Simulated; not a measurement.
With r²SCAN (plane waves, PAW), MgAl$_{2}$C$_{2}$ in the trigonal phase (P-3m1; Mg on 1a, Al on 2d, C on 2d) relaxes to a = 3.373 Å, c = 5.785 Å. Its formation energy from the elements is -0.19 eV/atom, with no fitted shifts.

It is gapped at this level: 2.12 eV (indirect). HSE06 on the same cell gives 2.49 eV. Electrons at the band edge weigh 0.27, 0.38, 0.51 mₑ (principal values). The hole mass is 0.27, 0.96, 5.8 mₑ (principal values).

An equation-of-state fit gives a bulk modulus of 140 GPa.

The workflow started from a Materials Project entry (that database holds measured and hypothetical structures alike); the Crystallography Open Database copy checked does not list it. Its standing as an ambient phase is unchecked. Symmetry was held in the r²SCAN relaxation; its stability against distortions is not shown here. The references are the lowest solids computed at this level, not always the standard phases.

Potentials: the later of the program's two PAW sets.
